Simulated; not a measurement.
KNbO3:
```cif
data_K3Nb3O9
_chemical_formula_sum 'K3 Nb3 O9'
_space_group_name_H-M_alt 'R3m :H'
_space_group_IT_number 160
_space_group_name_Hall 'R 3 -2"'
_cell_length_a 5.65775
_cell_length_b 5.65775
_cell_length_c 6.94919
_cell_angle_alpha 90.000
_cell_angle_beta 90.000
_cell_angle_gamma 120.000
loop_
_atom_site_label
_atom_site_type_symbol
_atom_site_symmetry_multiplicity
_atom_site_Wyckoff_symbol
_atom_site_fract_x
_atom_site_fract_y
_atom_site_fract_z
_atom_site_occupancy
K1 K 3 a 0.00000 0.00000 0.98573 1
Nb1 Nb 3 a 0.00000 0.00000 0.49633 1
O1 O 9 b 0.16715 0.33431 0.30380 1
```
(The calculation used a cell of 5 atoms; values per cell refer to that cell.)

Relaxed with PBEsol.

Q: Which orbitals make up the states near the band edges in plane-wave PAW PBEsol?

A: Top 1 eV of the valence band: O 2p 97 %. Bottom 1 eV of the conduction band: Nb 4d 80 %, O 2p 17 %. Projections are on Löwdin-orthogonalised atomic valence shells; empty p or d shells of many metals are not among them.

Q: Tabulate the density of states.

A: States/eV per cell of 5 atoms, in 0.25 eV bins, energy from the valence-band maximum.

| E (eV) | total | O 2p | Nb 4d | O 2s |
|---|---|---|---|---|
| -7.87 | 0.00 | 0.00 | 0.00 | 0.00 |
| -7.62 | 0.00 | 0.00 | 0.00 | 0.00 |
| -7.37 | 0.00 | 0.00 | 0.00 | 0.00 |
| -7.12 | 0.00 | 0.00 | 0.00 | 0.00 |
| -6.87 | 0.00 | 0.00 | 0.00 | 0.00 |
| -6.62 | 0.00 | 0.00 | 0.00 | 0.00 |
| -6.37 | 0.00 | 0.00 | 0.00 | 0.00 |
| -6.12 | 0.00 | 0.00 | 0.00 | 0.00 |
| -5.87 | 0.00 | 0.00 | 0.00 | 0.00 |
| -5.62 | 0.00 | 0.00 | 0.00 | 0.00 |
| -5.37 | 0.00 | 0.00 | 0.00 | 0.00 |
| -5.12 | 1.16 | 0.69 | 0.44 | 0.01 |
| -4.87 | 3.13 | 1.97 | 0.97 | 0.03 |
| -4.62 | 2.28 | 1.51 | 0.58 | 0.03 |
| -4.37 | 1.92 | 1.30 | 0.46 | 0.03 |
| -4.12 | 2.90 | 1.94 | 0.74 | 0.03 |
| -3.87 | 3.25 | 2.18 | 0.86 | 0.04 |
| -3.62 | 3.47 | 2.36 | 0.88 | 0.04 |
| -3.37 | 3.78 | 2.61 | 0.94 | 0.04 |
| -3.12 | 4.17 | 2.94 | 1.01 | 0.04 |
| -2.87 | 5.30 | 3.81 | 1.25 | 0.04 |
| -2.62 | 4.20 | 3.19 | 0.82 | 0.03 |
| -2.37 | 3.33 | 2.69 | 0.46 | 0.02 |
| -2.12 | 2.73 | 2.30 | 0.28 | 0.02 |
| -1.87 | 1.92 | 1.64 | 0.17 | 0.02 |
| -1.62 | 4.05 | 3.60 | 0.20 | 0.04 |
| -1.37 | 4.02 | 3.65 | 0.17 | 0.03 |
| -1.12 | 7.24 | 6.78 | 0.20 | 0.04 |
| -0.87 | 5.66 | 5.40 | 0.09 | 0.02 |
| -0.62 | 2.91 | 2.83 | 0.02 | 0.00 |
| -0.37 | 2.60 | 2.55 | 0.01 | 0.00 |
| -0.12 | 1.98 | 1.97 | 0.00 | 0.00 |
| 0.13 | 0.00 | 0.00 | 0.00 | 0.00 |
| 0.38 | 0.00 | 0.00 | 0.00 | 0.00 |
| 0.63 | 0.00 | 0.00 | 0.00 | 0.00 |
| 0.88 | 0.00 | 0.00 | 0.00 | 0.00 |
| 1.13 | 0.00 | 0.00 | 0.00 | 0.00 |
| 1.38 | 0.00 | 0.00 | 0.00 | 0.00 |
| 1.63 | 0.00 | 0.00 | 0.00 | 0.00 |
| 1.88 | 0.00 | 0.00 | 0.00 | 0.00 |
| 2.13 | 0.03 | 0.00 | 0.02 | 0.00 |
| 2.38 | 0.75 | 0.11 | 0.63 | 0.00 |
| 2.63 | 1.08 | 0.17 | 0.87 | 0.01 |
| 2.88 | 1.28 | 0.24 | 1.00 | 0.01 |
| 3.13 | 1.31 | 0.27 | 0.99 | 0.01 |
| 3.38 | 1.50 | 0.35 | 1.09 | 0.01 |
| 3.63 | 1.78 | 0.45 | 1.25 | 0.01 |
| 3.88 | 2.02 | 0.54 | 1.37 | 0.01 |
| 4.13 | 2.80 | 0.80 | 1.84 | 0.02 |
| 4.38 | 4.26 | 1.29 | 2.73 | 0.02 |
| 4.63 | 2.85 | 0.87 | 1.74 | 0.01 |
| 4.88 | 1.97 | 0.61 | 1.15 | 0.01 |
| 5.13 | 1.58 | 0.50 | 0.88 | 0.00 |
| 5.38 | 0.80 | 0.26 | 0.43 | 0.00 |
| 5.63 | 0.00 | 0.00 | 0.00 | 0.00 |
| 5.88 | 0.18 | 0.01 | 0.12 | 0.03 |
| 6.13 | 0.69 | 0.05 | 0.46 | 0.13 |
| 6.38 | 0.83 | 0.08 | 0.54 | 0.15 |
| 6.63 | 1.04 | 0.12 | 0.65 | 0.18 |
| 6.88 | 1.40 | 0.17 | 0.82 | 0.25 |

This is a known low-temperature phase of the composition, computed here at zero pressure and temperature. Symmetry was held in the PBEsol relaxation; of distortions, only those at the zone centre were tested. No spin polarisation was allowed. Spin–orbit coupling is left out wherever it is not named.

Potentials: the later of the program's two PAW sets.
